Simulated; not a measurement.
SiSn:
```cif
data_SiSn
_chemical_formula_sum 'Sn1 Si1'
_space_group_name_H-M_alt 'Pm-3m'
_space_group_IT_number 221
_space_group_name_Hall '-P 4 2 3'
_cell_length_a 3.44391
_cell_length_b 3.44391
_cell_length_c 3.44391
_cell_angle_alpha 90.000
_cell_angle_beta 90.000
_cell_angle_gamma 90.000
loop_
_atom_site_label
_atom_site_type_symbol
_atom_site_symmetry_multiplicity
_atom_site_Wyckoff_symbol
_atom_site_fract_x
_atom_site_fract_y
_atom_site_fract_z
_atom_site_occupancy
Sn1 Sn 1 a 0.00000 0.00000 0.00000 1
Si1 Si 1 b 0.50000 0.50000 0.50000 1
```

This is the PBEsol-relaxed structure.

Problem. All from plane-wave PAW PBEsol, unless another level is named. Give the electronic character.

Solution. metallic (no gap).

Problem. Predict the formation energy from the elements (no fitted shifts).

Solution. 0.39 eV/atom.

Problem. Give the density of states at the Fermi level.

Solution. 0.54 states/eV per atom (mean over ±0.08 eV).

Problem. What about the gap with spin–orbit coupling?

Solution. none (metallic).

The cell is a constructed one: a structure type filled with these elements; neither database checked (COD, Materials Project) lists it. Whether it is the stable phase at ambient conditions was not checked. The cell was relaxed with PBEsol under the symmetry of its start. At this level the phase is mechanically unstable. The references are the lowest solids computed at this level, not always the standard phases. Scalar-relativistic: spin–orbit coupling is off unless named, which matters more the heavier the elements.

Potentials: the earlier of the program's two PAW sets. The files were generated under PBE; for other functionals the program regenerates the frozen cores, and for LDA and PBEsol the local potential too.
